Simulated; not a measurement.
Start of a relaxation of C₂N₃:

```
CELL_PARAMETERS angstrom
3.64218 0.00000 0.00000
-1.82109 3.15422 0.00000
0.00000 0.00000 4.46210
ATOMIC_POSITIONS crystal
C 0.33333 0.66667 0.16000
C 0.66667 0.33333 0.84000
N 0.00000 0.00000 0.00000
N 0.33333 0.66667 0.63300
N 0.66667 0.33333 0.36700
```

These are results of an electronic-structure code, DFT PBE, scalar-relativistic, plane waves, PAW, not measurements. Cutoff 420 eV, Gaussian smearing, Γ-centred meshes. Cell and atoms relax first on a coarse mesh and then on a finer one. In between, the cell is made exact in the group found at 0.06 Å. In metals the finer mesh still leaves noise of several meV/atom or more. The steps can't lower the symmetry of their start.

A guess keeps its type if space group and coordination stay and the shape of the cell changes little (axis ratios within about 15 %, angles within 6°); the volume may change.

Question: Does this structure survive the relaxation?

Answer: It doesn't keep its type. The symmetry stays P-3m1 (No. 164). The volume per atom shrinks by 17.6 %, from 10.3 to 8.4 Å³. The shortest distance goes from 2.11 Å (C–N) to 1.39 Å (C–N). The ratio c/a of the conventional cell changes by a factor of 3.09. Counting neighbours within 15 % of an atom's shortest distance, the start has C 8, N 6/8 and the end C 3, N 3/12. In detail, at the end around C lie 3 N at 1.39 Å, 6 C at 2.34 Å and 3 N at 2.56 Å; around N on a site of symmetry -3m lie 6 N at 2.34 Å and 6 C at 2.56 Å (long contacts); N on a site of symmetry 3m is surrounded by 3 C at 1.39 Å.

```
C N
1.0
     2.34412    0.00000    0.00000
    -1.17206    2.03007    0.00000
     0.00000    0.00000    8.87723
C N
2 3
Direct
  0.33333 0.66667 0.24427
  0.66667 0.33333 0.75573
  0.00000 0.00000 0.00000
  0.33333 0.66667 0.72078
  0.66667 0.33333 0.27922
```

Formation energies are uncorrected and refer to the elements' standard structures at the same level (N₂ as a molecule).

Question: At what energy does it end?

Answer: +1.48 eV/atom. A positive value: parting into the elements would lower its energy.

The last run used an 18×18×6 mesh (in the run's order of axes) for its 5-atom cell and Gaussian smearing of 0.10 eV. Weakly bound directions are ill-defined at this level, which has no dispersion term. An odd number of electrons in the primitive cell allows no gap without spin; a larger cell or a magnetic state could open one. The reference form of C is held partly by dispersion forces, which this level lacks. A structure relaxed within its symmetry needn't be a true minimum.

In counts of neighbours, a slash parts the counts of unlike sites.

Wall-clock times with 5 atoms in the input, where recorded: PBE single point (3 runs), 1 to 6.4 s each; PBE cell relaxation (3 runs), 16 s to 2.1 min each. They ran on one thread of Intel Xeon Platinum 8488C (Sapphire Rapids). Launch command: `dft run input.yaml --threads 1 --pin off --max-ram 2048MiB --backend cpu --events-out ev --progress --plain --runs-dir out`. This isn't a like-for-like benchmark. The hosts were shared, and the program was a development build.
